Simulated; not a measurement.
**119Sn Mössbauer parameters in CaZn2Si2SnH4O10**

Cell: a COD entry, relaxed with PBE at fixed cell and then changed (atom 1 (Ca) replaced by Sn, ions relaxed).

```yaml
crystal:
  lattice:
    - [2.56550, -7.96400, 0.00000]
    - [2.56550, 7.96400, 0.00000]
    - [-1.25562, 0.00000, 5.27461]
  atoms:
    - { symbol: Sn, position: [0.91491, 0.77475, 0.13426] }
    - { symbol: Ca, position: [0.77240, 0.91883, 0.63560] }
    - { symbol: Zn, position: [0.74417, 0.24118, 0.00025] }
    - { symbol: Zn, position: [0.24045, 0.73291, 0.49596] }
    - { symbol: Si, position: [0.64788, 0.36369, 0.52322] }
    - { symbol: Si, position: [0.36852, 0.64361, 0.01614] }
    - { symbol: H, position: [0.06607, 0.24518, 0.22059] }
    - { symbol: H, position: [0.23008, 0.06198, 0.70045] }
    - { symbol: H, position: [0.29998, 0.33508, 0.40132] }
    - { symbol: H, position: [0.32990, 0.31081, 0.86830] }
    - { symbol: O, position: [0.80168, 0.47531, 0.82208] }
    - { symbol: O, position: [0.47054, 0.78592, 0.31466] }
    - { symbol: O, position: [0.63264, 0.53725, 0.44516] }
    - { symbol: O, position: [0.55145, 0.64019, 0.93666] }
    - { symbol: O, position: [0.09989, 0.21006, 0.37461] }
    - { symbol: O, position: [0.17497, 0.10068, 0.82366] }
    - { symbol: O, position: [0.83398, 0.40531, 0.35299] }
    - { symbol: O, position: [0.42778, 0.83854, 0.84359] }
    - { symbol: O, position: [0.03521, 0.31970, 0.95213] }
    - { symbol: O, position: [0.33011, 0.03161, 0.48178] }
```

Atom numbers follow the list; atoms alike are taken as one site, whose name carries the number of the first.

All values are calculated (DFT, PBE, plane waves and PAW, scalar-relativistic, 420 eV cutoff, Γ-centred 5×5×4 k-points, Fermi–Dirac smearing 0.02 eV), not measured.

Isomer shifts (against SnO₂) follow from the electron density at the nucleus, δ = α(ρ − ρ₀), with α = 0.099 mm s⁻¹ a₀³ and ρ₀ = 183191.44 a₀⁻³ from a line fitted to 8 measured compounds at this level of theory (rms miss 0.12 mm/s). ΔE_Q = ½eQV_zz(1 + η²/3)^½ with Q = -0.132 b for the 23.9 keV state.

Q: Give the isomer shift and quadrupole splitting of each Sn site.

A: 

| site | atoms | first shell | ρ − ρ₀ (a₀⁻³) | δ (mm/s) | ΔE_Q (mm/s) | η |
| --- | --- | --- | --- | --- | --- | --- |
| Sn | 1 | 7 O at 2.31–2.94 Å | 44.2 | 4.37 | -0.46 | 0.16 |



The substituted crystal keeps its parent's cell, where the PBE pressure is 6 GPa, so with PBE the cell would grow if it were relaxed. Without spin–orbit coupling (the program notes it for Sn) the gradients can shift by some per cent, and by up to a factor of two, as the program warns. Shifts outside the range of the fitted compounds (-0.5 to 3.2 mm/s for Sn) are extrapolations.

The relaxation (11 steps) took 3.6 min of wall time (14 min of CPU time) and 1.4 GiB at its peak, on 4 threads of Intel Xeon Platinum 8259CL CPU @ 2.50GHz (Skylake/Cascade Lake) (x86_64; 32 cores open to the job, memory cap 8.0 GiB, no GPU), a shared host with a load of 0.5 a core.
